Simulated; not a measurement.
CrCl3:
```
CrCl3
1.0
    2.98861     5.17335     0.00000
   -2.98861     5.17335     0.00000
   -1.93452     0.00000     5.82058
Cr Cl
2 6
Direct
  0.83342   0.83342   0.00000
  0.16658   0.16658   0.00000
  0.42622   0.92793   0.77173
  0.57378   0.07207   0.22827
  0.92793   0.42622   0.22827
  0.07207   0.57378   0.77173
  0.78110   0.21890   0.76963
  0.21890   0.78110   0.23037
```
The run started spin-polarised and ended ferromagnetic, with 6.0 μB per cell.

Relaxed with r²SCAN+D4. Special points in fractions of this cell's reciprocal vectors: Γ (0.000, 0.000, 0.000); Y (0.500, 0.500, 0.000); M (0.500, 0.500, 0.500); A (0.000, 0.000, 0.500); L2 (0.000, 0.500, 0.500); V2 (0.000, 0.500, 0.000).

Task: List the band energies nearest the valence-band maximum at these points for the unnamed program at the r²SCAN+D4 level (PAW).

Result: In eV from the valence-band maximum; about four levels below and three above (degenerate sets whole), none deeper than 8.9 eV; points with the same levels are listed once.

```tsv
k	below	above
Γ ↑	-0.64 -0.54 -0.35 -0.30	2.48 2.58 2.69
Y ↑	-0.46 -0.43 -0.39 0.00	2.47 2.69 2.70
M ↑	-0.52 -0.40 -0.19 -0.17	2.40 2.50 2.54
A ↑	-0.52 -0.42 -0.37 -0.32	2.50 2.57 2.73
L2 ↑	-0.49 -0.43 -0.28 -0.10	2.45 2.64 2.66
V2 ↑	-0.48 -0.38 -0.38 -0.03	2.49 2.50 2.63
Γ ↓	-1.16 -0.93 -0.91 -0.90	3.26 3.32 3.43 3.43
Y ↓	-1.47 -1.30 -1.19 -0.77	2.95 3.17 3.51
M ↓	-1.54 -1.35 -1.12 -1.07	3.13 3.14 3.39
A ↓	-1.21 -1.13 -0.98 -0.98	3.25 3.32 3.43
L2 ↓	-1.64 -1.19 -1.08 -0.97	3.01 3.14 3.42
V2 ↓	-1.51 -1.44 -1.16 -0.90	3.07 3.16 3.48
```

Space group C2/m. The workflow started from a Materials Project entry (that database holds measured and hypothetical structures alike); the Crystallography Open Database copy checked does not list it. COD files the formula under space group No. 153, so this cell is another polymorph or a model. Whether it is the stable phase at ambient conditions was not checked. Symmetry was held in the r²SCAN+D4 relaxation; its stability against distortions is not shown here. Magnetic state: ferromagnetic, chosen from 2 collinear starts compared on coarse meshes (ties went to the first, and starts can fall back to one state), not a proven ground state. Other orbital occupations within this spin state were not tried. No Hubbard U is applied.

Potentials: the later of the program's two PAW sets.
